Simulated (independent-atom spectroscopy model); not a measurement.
Calculated thin-foil intensities (RBEB ionisation, xraylib yields and rates) for an ideal detector. Only a fixed set of main lines is modelled (Kα, Kβ; from Sc Lℓ, Lη, Lα, Lβ1-4,6,15, Lγ1-3; from Gd Mα and Mβ, which are rough), and Siegbahn partners within 80 eV are merged at their weighted mean. Lines under 0.5 % are left out. Conditions: 200 keV beam, spectrum up to 20 keV.

Question: Every element of the compound shows at least one peak. Which elements are present, and in what ratio?

```tsv
energy (keV)	relative intensity
0.743	6.9
0.760	1.8
0.851	93.4
0.868	25.7
0.940	5.0
1.405	20.2
1.449	6.9
2.010	53.6
2.136	2.4
6.151	0.72
6.944	16.5
7.472	100.0
7.745	1.4
7.811	7.3
7.939	1.9
8.189	2.8
8.265	13.6
9.088	1.3
9.412	0.80
```

In this model the signal per atom, relative to the largest, is 0.824 for the peak at 7.472, 1.00 for the peak at 1.405, 0.758 for the peak at 2.010.

Answer: Er₂Ni₁₂P₇. Assignments: 0.743 Ni Lℓ, 0.760 Ni Lη, 0.851 Ni Lα1,2, 0.868 Ni Lβ1, 0.940 Ni Lβ3,4, 1.405 Er Mα1,2, 1.449 Er Mβ, 2.010 P Kα1,2, 2.136 P Kβ1,3, 6.151 Er Lℓ, 6.944 Er Lα1,2, 7.472 Ni Kα1,2, 7.745 Er Lβ4, 7.811 Er Lβ1, 7.939 Er Lβ3, 8.189 Er Lβ2,15, 8.265 Ni Kβ1,3, 9.088 Er Lγ1, 9.412 Er Lγ2,3. Intensity over signal per atom gives Ni 100.0/0.824 ≈ 120, Er 20.2/1.00 ≈ 20, P 53.6/0.758 ≈ 71, in the ratio 12 : 2 : 7.
